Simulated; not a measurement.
The relaxed structure here is a generated cell of K: the first start was made by a random draw of sites in a space group, and the end was not matched to a known phase here, so it may be hypothetical. Known forms of K include space group No. 229.

One stationary structure of K. Level of theory: PBEsol (plane waves to 420 eV, PAW, scalar-relativistic).

```
CELL_PARAMETERS angstrom
     -2.16386     2.16386     7.89139
      2.16386    -2.16386     7.89139
      2.16386     2.16386    -7.89139
ATOMIC_POSITIONS crystal
  K  0.00000 0.00000 0.00000
  K  0.75000 0.25000 0.50000
```

**Question.** Determine the symmetry and give the standard cell with its independent sites.

**Answer.** Space group I4₁/amd, origin choice 1 (No. 141); a = 4.3277 Å, b = 4.3277 Å, c = 15.7828 Å, α = 90.00°, β = 90.00°, γ = 90.00°

| atom | site | symmetry | x | y | z |
|---|---|---|---|---|---|
| K | 4a | -4m2 | 0.0000 | 0.0000 | 0.0000 |

```json
{
 "volume_per_atom": "73.90 Å³",
 "density": "0.88 g/cm³",
 "band_gap": "no gap (metallic)",
 "Density of states at the Fermi level": "about 0.75 states/eV/atom (0.05 eV Fermi–Dirac broadening, 15×15×15 k-mesh)"
}
```

No spin polarisation in the result.

The run could not lose the symmetry of its start, so the end can be a saddle point.

All atoms sit on sites fixed by symmetry, so only the cell could relax.
